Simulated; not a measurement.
Relaxed sheet of Ba$_{2}$N, cell area A = 13.385 Å²:

```
CELL_PARAMETERS angstrom
3.93132 0.00000 0.00000
-1.96566 3.40463 0.00000
0.00000 0.00000 31.97350
ATOMIC_POSITIONS crystal
Ba 0.00000 0.00000 0.45288
N 0.66667 0.33333 0.50000
Ba 0.33333 0.66667 0.54712
```

These are results of DFT PBE+D3(BJ), scalar-relativistic, plane waves, PAW, not measurements. Cutoff 420 eV; k points 12×12×1 on the computed 3-atom cell (Γ-centred); Gaussian smearing, width 0.10 eV; no spin polarisation. No periodic images along c.

Under biaxial strain, atoms relaxed, stress positive in compression; ΔE is the free energy at this smearing, of which the stress is the derivative:

```csv
strain (%),σxx (N/m),σyy (N/m),ΔE (meV/cell),thickness (Å)
-2,0.968,0.968,15.31,3.043
+2,-0.867,-0.867,15.17,2.984
```

(1) Which in-plane elastic constants follow from the stresses?

(2) Do the energies agree?

(3) The unstrained thickness between the outer atoms is 3.013 Å. How does it respond?


Answers

(1) With εxx = εyy = ε the tension along x is (C11 + C12)ε. The central difference gives C11 + C12 = (0.968 − (-0.867))/0.04 = 45.9 N/m and C22 + C12 = 45.9 N/m. The layer modulus for a change of area, (C11 + C22 + 2C12)/4, is 22.9 N/m.

(2) The second difference [ΔE(−ε) + ΔE(+ε)]/(A·ε²) = (15.31 + 15.17) meV/(13.385 Å² × 0.0004) × 16.02 N/m per eV/Å² = 91.2 N/m should equal C11 + C22 + 2C12 = 91.8 N/m; they differ by 0.6 %, so the two routes agree. The stress in compression and in tension differ in size because of the third-order constants.

(3) d ln t/dε = (2.984 − 3.043)/(3.013 × 0.04) = -0.49: the sheet thins as it is stretched, as its bonds turn towards the plane.

Wall times with 3 atoms in the input, where recorded: PBE+D3(BJ) relaxation (5 runs), 26 to 35 s each; PBE+D3(BJ) cell relaxation (2 runs), 52 to 75 s each. They ran on one thread of Intel Xeon 6975P-C (Granite Rapids), where recorded. Launch command of the longest: `dft run input.yaml --threads 1 --pin off --max-ram 2560MiB --backend cpu --events-out ev --progress --plain --runs-dir out`. Each time covers all that its run computed. Some hosts were shared with other jobs. The program was a development build.
